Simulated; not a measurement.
An input:

Input:
```yaml
crystal:
  lattice:
    - [7.0268090532, 0.0, 0.0]
    - [0.0, 7.0268090532, 0.0]
    - [0.0, 0.0, 4.1365550479]
  atoms:
    - { symbol: K, position: [0.0, 0.5, 0.5] }
    - { symbol: K, position: [0.5, 0.0, 0.5] }
    - { symbol: Pt, position: [0.0, 0.0, 0.0] }
    - { symbol: Cl, position: [0.2329375348, 0.7670624652, 0.0] }
    - { symbol: Cl, position: [0.7670624652, 0.2329375348, 0.0] }
    - { symbol: Cl, position: [0.2329375348, 0.2329375348, 0.0] }
    - { symbol: Cl, position: [0.7670624652, 0.7670624652, 0.0] }
kpoints:
  mp_grid: { grid: [4, 4, 7] }
hamiltonian:
  xc: r2scan
  pseudopotentials: { kind: paw }
scf:
  occupations: { method: gaussian, width: 0.01 }
relax:
  f_tol: 0.01
  max_steps: 60
  cell: { stress_tol: 0.008 }
output: { eigenvalues: true }
```

Q: How many symmetry operations and irreducible k-points will the run report?

A: 16 operations, 24 of 112 k-points.

Q: With a cutoff of 500 eV, how many plane waves at Γ?

A: 5203.

It took roughly 80 core-seconds on shared server cores.

Space group P4/mmm. The workflow started from a Materials Project entry (that database holds measured and hypothetical structures alike); the Crystallography Open Database files this formula in space group No. 123, but the cells were not matched. Whether it is the stable phase at ambient conditions was not checked. The r²SCAN relaxation kept the symmetry of its start; whether a distortion lowers the energy is not shown. No spin polarisation was allowed. Spin–orbit coupling is left out wherever it is not named.

Potentials: the later of the program's two PAW sets.

The program is a plane-wave DFT code.
